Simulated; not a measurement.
A starting guess for InSb:

```xyz
2
Lattice="0.0000 3.2928 3.2928 3.2928 0.0000 3.2928 3.2928 3.2928 0.0000" Properties=species:S:1:pos:R:3 pbc="T T T"
Sb     4.9392     4.9392     4.9392
In     0.0000     0.0000     0.0000
```

What pressure does DFT-PBE with PAW potentials find here?

0.9 GPa.

Cell and atoms are relaxed under the start's symmetry. What changes?

The volume grows by 2.5 % and the energy changes by -2 meV/atom; space group F-43m. Structure at the end of this first relaxation, on a coarse k-mesh:
```xyz
2
Lattice="0.0000 3.3198 3.3198 3.3198 0.0000 3.3198 3.3198 3.3198 0.0000" Properties=species:S:1:pos:R:3 pbc="T T T"
Sb     4.9797     4.9797     4.9797
In     0.0000     0.0000     0.0000
```

The cell was relaxed with PBE under the symmetry of its start. Spin–orbit coupling is left out wherever it is not named.

Potentials: the later of the program's two PAW sets.
